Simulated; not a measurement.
Be₃N₂ (space group P6_3/mmc)

```
Be3N2
1.0
    2.83711     0.00000     0.00000
   -1.41855     2.45701     0.00000
    0.00000     0.00000     9.70956
Be N
6 4
Direct
  0.33333   0.66667   0.07825
  0.66667   0.33333   0.92175
  0.66667   0.33333   0.57825
  0.33333   0.66667   0.42175
  0.00000   0.00000   0.25000
  0.00000   0.00000   0.75000
  0.00000   0.00000   0.00000
  0.00000   0.00000   0.50000
  0.33333   0.66667   0.25000
  0.66667   0.33333   0.75000
```

Equation-of-state scan: isotropic scaling of the cell above, V₀ being its volume. The atoms relax within the cell's symmetry.

The numbers are results of PBEsol (plane waves to 420 eV, PAW, scalar-relativistic), not measurements. k mesh 13×13×4 (Γ-centred), Fermi-Dirac smearing 0.05 eV. The energy includes the smearing's −TS. Stress and pressure are positive under compression. With the shape held, the modulus is that of even scaling; a crystal free to change shape is softer. Be3N2 was relaxed with its symmetry unable to fall. This structure of Be3N2 comes from the Materials Project and wasn't matched to a measured cell, so whether it has been observed is unchecked; the measured ambient cells at hand have space group No. 206. The zero of ΔE is the relaxed starting cell.

```
V (Å³/atom)  ΔE (meV/atom)
-----------  -------------
6.362             withheld
6.430                 12.5
6.498                  7.9
6.565                  4.4
6.633                  1.9
6.701                  0.5
6.768                  0.0
6.836                  0.5
6.904                  1.8
6.971                  4.0
7.039                  7.0
7.107                 10.7
7.174                 15.2
```

Problem. Fit a third-order Birch-Murnaghan form (E₀, V₀, B₀, B₀′ free) to the given rows and predict ΔE at V = 6.362.

Solution. Least squares on the 12 given rows: ΔE = E₀ + (9V₀B₀/16)·y²·[2 + (B₀′ − 4)y], y = (V₀/V)^(2/3) − 1, with V₀ = 6.768 Å³/atom, B₀ = 218.7 GPa (160.2 GPa = 1 eV/Å³; the term in eV is multiplied by 1000), B₀′ = 3.63, E₀ = 0.02 meV/atom; root-mean-square residual 0.03 meV/atom. At 6.362 the fit gives 18.3 meV/atom; the calculation gives 18.3 meV/atom, the same to the digits shown. For the pressure the fit gives 15.1 GPa against the computed 15.1 GPa.

(A scan under strain: stresses follow from slopes of the energy per volume, elastic moduli from its curvatures.)
